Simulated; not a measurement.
# How far is this SnTe2 from the hull?

Theory: DFT PBE+D3(BJ), scalar-relativistic, plane waves, PAW. Settings: cutoff 420 eV, Γ-centred meshes spaced at most about 0.3 Å⁻¹, and about 0.25 Å⁻¹ or finer for metals (2π included), Gaussian smearing. No spin polarisation.

Formation energies are uncorrected and refer to the elements' standard structures at the same level. The references include grey tin.

All energies are static (0 K, no zero-point motion). These runs have no spin–orbit coupling, which can matter for Te.

The competitors are the elements and 1 reference phase of this chemical system (from databases or known types: SnTe), relaxed at the same level; other known phases may be missing.

The candidate was reached from: sheets of the VSe2 type stacked in turn, changed on relaxing.

```
Sn Te
1.0
     4.04373    0.00000    0.00000
    -2.02186    3.50197    0.00000
     0.00000    0.00000   14.80586
Sn Te
2 4
Cartesian
  0.0000 0.0000 0.0000
  0.0000 0.0000 7.4029
  2.0219 1.1673 1.8153
  0.0000 2.3346 12.9905
  0.0000 2.3346 9.2183
  2.0219 1.1673 5.5876
```

Q: Where does it stand against these competitors?

A: Not stable. Its formation energy is -0.047 eV/atom. The lowest competing mixture at this composition is this:

| phase | space group | source | share of atoms | ΔE_f (eV/atom) |
| --- | --- | --- | --- | --- |
| Te | - | element | 0.3333 | 0.000 |
| SnTe | Fm-3m (No. 225) | Materials Project | 0.6667 | -0.315 |

The mixture lies at -0.210 eV/atom, and the candidate lies 163 meV/atom above it. The candidate matches no cell in the subsets of the Crystallography Open Database and the Materials Project at hand. It is metastable at best. Whether it is a true minimum wasn't tested by phonons.
